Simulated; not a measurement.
In plane-wave PAW PBEsol, Al₂ZnSe₄ in the tetragonal phase (I-4; Al on 2d, Al on 2b, Zn on 2a, Se on 8g) relaxes to a = 5.516 Å, c = 10.827 Å. Al on 2d has 4 nearest neighbours from 2.40 Å (tetrahedral); Al on 2b has 4 nearest neighbours from 2.41 Å (tetrahedral); Zn has 4 nearest neighbours from 2.45 Å (tetrahedral); Se has 3 nearest neighbours from 2.40 Å (trigonal pyramidal). Its formation energy from the elements is -0.79 eV/atom, with no fitted shifts.

It is gapped at this level: 2.20 eV (direct). The valence maximum lies at Γ and the conduction minimum at Γ. HSE06 on the same cell gives 3.34 eV. Gap from PBEsol with spin–orbit coupling: 2.08 eV. The electron mass is 0.16, 0.16, 0.28 mₑ (principal values).

The bulk modulus is 42.9 GPa. Perturbation theory gives ε∞ = 6.59 (xx = yy), 6.62 (zz). Born charges are Al +2.47 to +2.49, Zn +2.01, Se -1.74 e. Bader charges are Al +2.11, Zn +0.71, Se -1.23 e.

The workflow started from a Materials Project entry (that database holds measured and hypothetical structures alike); the Crystallography Open Database files this formula in space group No. 82, but the cells were not matched. Whether it is the stable phase at ambient conditions was not checked. The PBEsol relaxation kept the symmetry of its start; its stability against distortions is not shown here. The references are the lowest solids computed at this level, not always the standard phases. Spin–orbit coupling is left out wherever it is not named.

Potentials: the later of the program's two PAW sets.
